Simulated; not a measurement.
## Y6Al4Pt13: gradients before and after relaxing the atoms

Start: a measured structure from the Crystallography Open Database (COD), atoms as given.

Space group Im-3m (No. 229); a = 9.4422 Å.

```csv
site,Wyckoff,site symmetry,x,y,z
Y,12e,4m.m,0.3004,0.0000,0.0000
Al,8c,.-3m,0.2500,0.2500,0.2500
Pt11,24h,m.m2,0.0000,0.3226,0.3226
Pt23,2a,m-3m,0.0000,0.0000,0.0000
```

One atom of each set is listed; the run and its k-mesh use a cell of 23 atoms with edges of 8.18, 8.18, 8.18 Å.

Computed with an electronic-structure code: DFT, PBE, plane waves and PAW, scalar-relativistic, 420 eV cutoff, Γ-centred 5×5×5 k-points, Fermi–Dirac smearing 0.05 eV.

The largest force at the start is 0.13 eV/Å. Relaxing the ions at fixed cell moves them by 0.015 Å at most (atom 11, Pt) and 0.011 Å rms. End positions:

Y (0.2995, 0.0000, 0.0000)
Al (0.2500, 0.2500, 0.2500)
Pt11 (0.0000, 0.3216, 0.3216)
Pt23 (0.0000, 0.0000, 0.0000)

```
site  moved (Å)                                       first shell before                    first shell after  V_zz before (10²¹ V/m²)  η before
   Y      0.008  9 Pt at 2.84–3.05 Å, 4 Al at 3.37 Å; also 1 Y at 3.77 Å  9 Pt at 2.83–3.04 Å, 4 Al at 3.37 Å                     3.85      0.00
  Al      0.000                                           6 Pt at 2.55 Å                       6 Pt at 2.55 Å                     4.60      0.00
Pt11      0.015                           2 Al at 2.55 Å, 4 Pt at 2.74 Å       2 Al at 2.55 Å, 4 Pt at 2.74 Å                     29.5      0.36
```

**Question.** How do the gradients change?

**Answer.** 

```tsv
site	V_zz after	η after	change of V_zz
Y	4.13	0.00	+0.28
Al	4.63	0.00	+0.03
Pt11	29.7	0.33	+0.19
```

The largest change of V_zz is on Y, from 3.85 to 4.13. In per cent, |V_zz| changes by +7 on Y, +1 on Al, +1 on Pt (all sites that start above 2). Sites without a gradient aren't listed.

At this cell the principal stresses reach 5 GPa in size with PBE, which can matter for small gradients. The run finds no gap above 0.1 eV (a metal, or nearly one), so the gradients can move by 10 % or more with the k-mesh. Spin–orbit coupling is left out, which by the program's warning shifts gradients at and beside heavy atoms such as Pt by some per cent, and by up to a factor of two.

Time and hardware: of two timed runs behind this (inputs of 23 atoms), the shorter needed 59 s of wall time and the longer 2 min, on 2 threads of Intel Xeon at 2.5 GHz (Skylake/Cascade Lake). Launch command: `dft run input.yaml --threads 2 --pin off --max-ram 5120MiB --backend cpu --events-out ev --progress --plain --runs-dir out`. The hosts were shared with other jobs. The program was a development build.
